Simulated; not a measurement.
**Predicting bulk κ from median mean free path**

Computed values for 13 crystals follow; one value of bulk κ is withheld.

Levels of theory: bulk κ: r²SCAN, phonon Boltzmann equation with three-phonon and isotope scattering, 300 K, full solution, mean over directions; the median mean free path: r²SCAN, phonon Boltzmann equation with three-phonon and isotope scattering, 300 K, relaxation-time approximation.

Runs started from generated or typed cells of the structure named: GaP; PbS; PbSe; Si; BAs; GaAs; GaSb; InP; CdSe; ZnS. Spin–orbit coupling is left out unless named.

| crystal | median mean free path (nm) | bulk κ (W/(m·K)) |
|---|---|---|
| GaP (zinc blende) | 1100 | 130 |
| AgCl (rock salt) | 1.2 | 0.79 |
| CaO (rock salt) | 29 | 29 |
| PbS (rock salt) | 1.6 | ___ |
| PbSe (rock salt) | 1.6 | 1.1 |
| KCl (rock salt) | 16 | 11 |
| Si (diamond type) | 220 | 150 |
| BAs (zinc blende) | 1900 | 3100 |
| GaAs (zinc blende) | 150 | 48 |
| GaSb (zinc blende) | 380 | 41 |
| InP (zinc blende) | 660 | 98 |
| CdSe (zinc blende) | 290 | 14 |
| ZnS (zinc blende) | 330 | 42 |

Question: Use the 12 complete rows to fit a straight line of ln(bulk κ) on ln(median mean free path), then estimate bulk κ for PbS.

Answer: Logarithms (x, y): GaP (7.003, 4.868); AgCl (0.182, −0.236); CaO (3.367, 3.367); PbSe (0.470, 0.095); KCl (2.773, 2.398); Si (5.394, 5.011); BAs (7.550, 8.039); GaAs (5.011, 3.871); GaSb (5.940, 3.714); InP (6.492, 4.585); CdSe (5.670, 2.639); ZnS (5.799, 3.738). Means: x̄ = 4.638, ȳ = 3.507. Sums of products about the means: Sxx = 64.65, Sxy = 52.48. Slope k = 52.48/64.65 = 0.812; intercept c = 3.507 − (0.812) × 4.638 = −0.259; r² = 0.79. For PbS, x = 0.47, so y = −0.259 + (0.812) × 0.47 = 0.123 and bulk κ = e^(0.123) = 1.1 W/(m·K).

Check against the run. The calculation gives 1.8 W/(m·K), a factor of 1.64 above the estimate. The fitted rows scatter by a factor of 2.87 (standard error of the fit), so this miss is within the scatter, in the logarithm; the row farthest from the line is BAs. The usual reason for the trend: κ is heat capacity times speed times path, and the path varies most. The line is a summary of these rows, no law.

Four-phonon, defect and interface scattering are left out, and meshes follow a common rule, untested for each crystal. The rows are a sample with a lean to familiar crystals, kept because the fitted rows follow a line with r² over 0.75 in the expected sense, which many samples do not; the withheld row is never an end of the range. As a rule kept out of such tables: 4f compounds, open-shell compounds run without a Hubbard term, cells found unstable in the tests at hand, cells close to a higher symmetry, and runs set to a pressure or over 12 % in volume from the crystal's fullest run.
